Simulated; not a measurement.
Here is the system:

Relaxed hypothetical WGe (rock salt):

```
WGe
1.0
    0.00000     5.09767     5.09767
    2.54883     2.54883     5.09767
    2.54883     2.54883     0.00000
Ge W
2 2
Direct
  0.00000   0.00000   0.00000
  0.50000   0.00000   0.00000
  0.00000   0.50000   0.50000
  0.50000   0.50000   0.50000
```

The atoms move by Q₁u₁ + Q₂u₂ at fixed cell; u₁ and u₂ are patterns at X = (0.5, 0.5, 0.0) from a DFPT run on a coarser mesh. The undisplaced cell, held in its symmetry, isn't the lowest point of the map. (q is in reciprocal vectors of the primitive cell; the cell shown is doubled to hold the pattern.)

```tsv
atom	u₁	u₂
Ge1	(0.000, 0.000, 0.881)	(0.000, -0.949, 0.000)
Ge2	(0.000, 0.000, -0.881)	(0.000, 0.949, 0.000)
W3	(0.000, 0.000, 1.000)	(0.000, 1.000, 0.000)
W4	(0.000, 0.000, -1.000)	(0.000, -1.000, 0.000)
```

Computed with PBEsol (plane waves to 420 eV, PAW, scalar-relativistic). k mesh 13×13×13 (Γ-centred), Fermi-Dirac smearing 0.05 eV. The energy includes the smearing's −TS. Points where atoms come too close for the PAW data are left out (x in tables, blank in figures). With partly filled bands, energies and forces of such displacements shift with the k mesh and the smearing. Spin-orbit coupling is left out, though W is heavy. WGe is run without spin polarisation. WGe was placed on the rocksalt prototype; in this space group it isn't among the measured cells at hand, so it is a hypothetical phase, unless it forms under other conditions. WGe was relaxed with its symmetry unable to fall. ΔE is measured from the undisplaced structure. Axes are in Å.

The scan covers Q₁ from -0.594 to 0.594 Å in 7 points and Q₂ from -0.594 to 0.594 Å in 7 points.

Q: Which space group does the lowest grid point have?

A: P4/nmm (No. 129).

Q: Which grid point, or set of equal points, is the lowest, and at what ΔE?

A: Q₁ = -0.594 Å, Q₂ = 0.000 Å; Q₁ = 0.594 Å, Q₂ = 0.000 Å (-1827 meV/cell). These points lie on the edge of the scan, so the bottom of the well may lie further out and deeper.

(A displaced cell: forces are minus the slopes of the energy, force constants its curvatures, and phonons follow from these.)
